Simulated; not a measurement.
TeO2:
```cif
data_O8Te4
_chemical_formula_sum 'Te4 O8'
_space_group_name_H-M_alt 'P212121'
_space_group_IT_number 19
_space_group_name_Hall 'P 2ac 2ab'
_cell_length_a 4.43441
_cell_length_b 4.88378
_cell_length_c 8.78168
_cell_angle_alpha 90.000
_cell_angle_beta 90.000
_cell_angle_gamma 90.000
loop_
_space_group_symop_operation_xyz
  'x, y, z'
  '-x+1/2, -y, z+1/2'
  'x+1/2, -y+1/2, -z'
  '-x, y+1/2, -z+1/2'
loop_
_atom_site_label
_atom_site_type_symbol
_atom_site_symmetry_multiplicity
_atom_site_Wyckoff_symbol
_atom_site_fract_x
_atom_site_fract_y
_atom_site_fract_z
_atom_site_occupancy
Te1 Te 4 a 0.38143 0.03235 0.60250 1
O1 O 4 a 0.27393 0.35679 0.46014 1
O2 O 4 a 0.17069 0.75321 0.27508 1
```

Relaxed with r²SCAN.

### Question
Give the optical modes at the zone centre with their infrared activity from DFPT, r²SCAN (plane waves, PAW).

### Answer
Transverse frequencies, without the LO–TO term; a row sums one degenerate level.

```tsv
ω (cm⁻¹)	degeneracy	IR ((D/Å)²/amu)	activity
54	1	0.00	IR-inactive
81	1	5.71	IR
87	1	0.32	IR
108	1	0.00	IR-inactive
131	1	1.73	IR
148	1	0.16	IR
151	1	0.05	IR
158	1	0.00	IR-inactive
165	1	1.24	IR
183	1	0.00	IR-inactive
187	1	10.85	IR
212	1	4.33	IR
212	1	0.89	IR
216	1	0.00	IR-inactive
288	1	0.86	IR
297	1	23.46	IR
308	1	16.69	IR
311	1	6.26	IR
312	1	0.00	IR-inactive
313	1	7.55	IR
361	1	4.61	IR
415	1	43.31	IR
416	1	0.00	IR-inactive
424	1	17.45	IR
488	1	21.38	IR
606	1	0.00	IR-inactive
615	1	46.77	IR
651	1	42.93	IR
674	1	0.00	IR-inactive
686	1	25.07	IR
740	1	6.37	IR
787	1	5.85	IR
814	1	0.24	IR
```

### Question
How high does the top mode go among those that the LO–TO term moves?

### Answer
730 cm⁻¹ for q along x, 782 cm⁻¹ for q along y, 819 cm⁻¹ for q along z.

Space group P2_12_12_1. The first step of the workflow began from a Materials Project structure, measured or hypothetical; the Crystallography Open Database files this formula in space group No. 19, but the cells were not matched. Whether it is the stable phase at ambient conditions was not checked. The r²SCAN relaxation kept the symmetry of its start; whether a distortion lowers the energy is not shown. Scalar-relativistic: spin–orbit coupling is off unless named, which matters more the heavier the elements.

Potentials: the earlier of the program's two PAW sets.
